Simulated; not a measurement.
The relaxed structure here is a generated cell of SiC: the first start was made by a random draw of sites in a space group, and the end was not matched to a known phase here, so it may be hypothetical. Known forms of SiC include space group No. 186, 216.

The end point of a relaxation of SiC. Space group R32 (No. 155). Method: PBE (plane waves to 420 eV, PAW, scalar-relativistic).

```cif
data_C4Si4
_chemical_formula_sum 'C4 Si4'
_space_group_name_H-M_alt 'P 1'
_space_group_IT_number 1
_cell_length_a 4.67217
_cell_length_b 4.67217
_cell_length_c 4.67217
_cell_angle_alpha 79.721
_cell_angle_beta 79.721
_cell_angle_gamma 79.721
loop_
_space_group_symop_operation_xyz
  'x, y, z'
loop_
_atom_site_label
_atom_site_type_symbol
_atom_site_fract_x
_atom_site_fract_y
_atom_site_fract_z
_atom_site_occupancy
C1 C 0.71040 0.28960 0.00000 1
C2 C 0.00000 0.71040 0.28960 1
C3 C 0.28960 0.00000 0.71040 1
C4 C 0.50000 0.50000 0.50000 1
Si1 Si 0.41140 0.58860 0.00000 1
Si2 Si 0.00000 0.41140 0.58860 1
Si3 Si 0.58860 0.00000 0.41140 1
Si4 Si 0.00000 0.00000 0.00000 1
```

```yaml
volume_per_atom: 12.20 Å³
band_gap: no gap (metallic)
Density of states at the Fermi level: about 0.48 states/eV/atom (0.05 eV Fermi–Dirac broadening, 10×10×10 k-mesh)
shortest_distances: C–Si 1.73 Å; Si–Si 2.46 Å; C–C 2.65 Å
k-mesh: 10×10×10
```

Band energies at high-symmetry points (eV from the Fermi level; labels of this space group; no spin-orbit coupling), from −5 eV up to 2.8 eV:

```
point                                                              energies
-----  --------------------------------------------------------------------
Γ      -4.47 -4.47 -3.41 -3.41 -2.67 -1.97 -1.97 -1.09 -1.03 1.30 1.30 2.32
T            -3.82 -3.82 -2.34 -1.68 -1.68 -1.47 -0.22 -0.22 1.16 2.14 2.14
H2      -4.94 -4.17 -3.20 -2.22 -1.24 -1.23 -0.24 -0.15 0.70 1.46 1.90 2.71
H0      -4.94 -4.17 -3.20 -2.22 -1.24 -1.23 -0.24 -0.15 0.70 1.46 1.90 2.71
L        -4.81 -3.61 -3.47 -3.38 -2.13 -1.05 -0.61 0.52 0.60 2.11 2.14 2.38
S0                       -4.21 -3.28 -1.85 -1.16 -0.56 -0.06 0.13 0.50 1.63
S2                       -4.21 -3.28 -1.85 -1.16 -0.56 -0.06 0.13 0.50 1.63
F                        -4.37 -3.28 -1.47 -0.77 -0.29 -0.14 0.03 0.37 1.61
```

The calculation was run without spin polarisation, so it does not show whether this structure would be magnetic.

The run could not lower the symmetry of its start; a shaken copy of this end point relaxes with PBE to Cm (No. 8), 1.36 eV/atom lower.
